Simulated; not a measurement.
Stress against strain in TiSb

```
CELL_PARAMETERS angstrom
4.10330 0.00000 0.00000
-2.05165 3.55356 0.00000
0.00000 0.00000 6.28360
ATOMIC_POSITIONS crystal
Ti 0.00000 0.00000 0.00000
Ti 0.00000 0.00000 0.50000
Sb 0.33333 0.66667 0.25000
Sb 0.66667 0.33333 0.75000
```

Atom numbers follow the list: Ti1, Ti2, Sb3, Sb4.

The conventional cell has a = 4.103 Å, b = 4.103 Å, c = 6.284 Å, α = 90.00°, β = 90.00°, γ = 120.00°. Ti (atom 1) has 6 Sb at 2.84 Å and 2 Ti at 3.14 Å as nearest neighbours. Around Sb (atom 3) lie 6 Ti at 2.84 Å.

The cell comes from COD entry 1531830, which wasn't checked; take it as a given geometry.

Spin–orbit coupling is left out, though it moves levels of the heavy atoms by tenths of an eV or more.

Computed with an electronic-structure code, DFT, LDA, all-electron LAPW, scalar-relativistic.

Sampling and basis: a Γ-centred 12×12×7 k mesh, Fermi–Dirac smearing of 0.03 eV, basis error target 1 meV/atom, no spin polarisation.

The strain is applied along the Cartesian axes of the cell as listed (the other components stay zero). Fractional coordinates are held (clamped ions).

σ is the change of stress from the unstrained cell, whose pressure is -8.49 GPa (positive in compression); in σ tension is positive, so slopes are stress–strain coefficients at that pressure. In a metal the k mesh adds noise.

Only quantities that a quadratic follows smoothly over the whole series are listed; rougher ones are left out.

```
    εzz  σzz (GPa)  σxx (GPa)
-0.0200      -2.45      -1.16
-0.0100      -1.18      -0.57
 0.0000       0.00       0.00
 0.0200       2.07       1.06
```

Fit the series and read off the stiffness at zero strain.

Least-squares fits y = p0 + p1 x + p2 x² to the rows give σzz (GPa): p1 = 113, p2 = -470; σxx (GPa): p1 = 55.5, p2 = -120. So C33 = 113 GPa and C13 = 56 GPa, for these axes.

One run, at εzz = 0.0100, is withheld. Predict its row.

The fits give 1.08, 0.54; the run gave 1.08, 0.54.

Cost: 5 timed runs behind this (inputs of 4 atoms) took 65 s to 2.6 min of wall time each (median 66 s), on one thread of AMD EPYC 7R32 (Zen 2) or Arm Neoverse V1. Launch command: `dft run input.yaml --threads 1 --pin off --max-ram 4096MiB --backend cpu --events-out ev --progress --plain --runs-dir out`. The hosts were shared, and the program was a development build.
